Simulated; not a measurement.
A starting guess for MoRu3:

```xyz
4
Lattice="3.7839 0.0000 0.0000 0.0000 3.7839 0.0000 0.0000 0.0000 3.7839" Properties=species:S:1:pos:R:3 pbc="T T T"
Ru     0.0000     1.8920     1.8920
Ru     1.8920     1.8920     0.0000
Ru     1.8920     0.0000     1.8920
Mo     0.0000     0.0000     0.0000
```

Task: What pressure does the unnamed program at the PBEsol level (PAW) find here?

Result: 6.8 GPa.

Task: Cell and atoms are relaxed under the start's symmetry. What changes?

Result: The volume grows by 2.0 % and the energy changes by -6 meV/atom; space group Pm-3m. Structure at the end of this first relaxation, on a coarse k-mesh:
```xyz
4
Lattice="3.8091 0.0000 0.0000 0.0000 3.8091 0.0000 0.0000 0.0000 3.8091" Properties=species:S:1:pos:R:3 pbc="T T T"
Ru     0.0000     1.9046     1.9046
Ru     1.9046     1.9046     0.0000
Ru     1.9046     0.0000     1.9046
Mo     0.0000     0.0000     0.0000
```

The cell is a constructed one: a structure type filled with these elements; neither database checked (COD, Materials Project) lists it. Whether it is the stable phase at ambient conditions was not checked. The PBEsol relaxation kept the symmetry of its start; whether a distortion lowers the energy is not shown. The run is not spin-polarised.

Potentials: the earlier of the program's two PAW sets. The files were generated under PBE; for other functionals the program regenerates the frozen cores, and for LDA and PBEsol the local potential too.
